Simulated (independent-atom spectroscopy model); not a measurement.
## X-ray reflectivity of Co / LiF / Al₂O₃

Calculated: specular X-ray reflectivity by Parratt recursion with Névot-Croce roughness and Henke factors; no beam divergence or background; θ is the grazing angle of incidence, not 2θ. Photon energy 10000 eV; layers from the top.

```csv
layer,density (g/cm³),thickness (nm),roughness of its top (nm)
Co,8.56,5.28,0.49
LiF,2.4,9.17,0.94
Al₂O₃,3.95,substrate,0.56
```

(θ (°), log₁₀ R): (0.100, -0.03), (0.150, -0.05), (0.200, -0.10), (0.250, -0.32), (0.300, -0.40), (0.350, -0.63), (0.400, -0.94), (0.450, -1.21), (0.500, -1.40), (0.550, -1.64), (0.600, -2.03), (0.650, -2.65), (0.700, -3.10), (0.750, -2.99), (0.800, -3.07), (0.850, -3.29), (0.900, -3.26), (0.950, -3.11), (1.000, -3.11), (1.050, -3.28), (1.100, -3.57), (1.150, -3.79), (1.200, -3.81), (1.250, -3.88), (1.300, -4.12), (1.350, -4.47), (1.400, -4.54), (1.450, -4.42), (1.500, -4.45), (1.550, -4.65), (1.600, -4.88), (1.650, -4.91), (1.700, -4.87), (1.750, -4.95), (1.800, -5.18), (1.850, -5.43), (1.900, -5.46), (1.950, -5.44), (2.000, -5.55), (2.050, -5.77), (2.100, -5.98), (2.150, -5.99), (2.200, -5.99), (2.250, -6.11), (2.300, -6.33), (2.350, -6.51), (2.400, -6.53), (2.450, -6.56), (2.500, -6.70), (2.550, -6.92), (2.600, -7.08), (2.650, -7.11), (2.700, -7.16), (2.750, -7.31), (2.800, -7.52), (2.850, -7.66), (2.900, -7.71), (2.950, -7.78), (3.000, -7.94), (3.050, -8.14)

The reflectivity stays below one half from 0.25° on. Away from its ends the grid shows 5 minima deeper than 0.02 in log₁₀ R, and log₁₀ R is -8.1 at 3.05°.
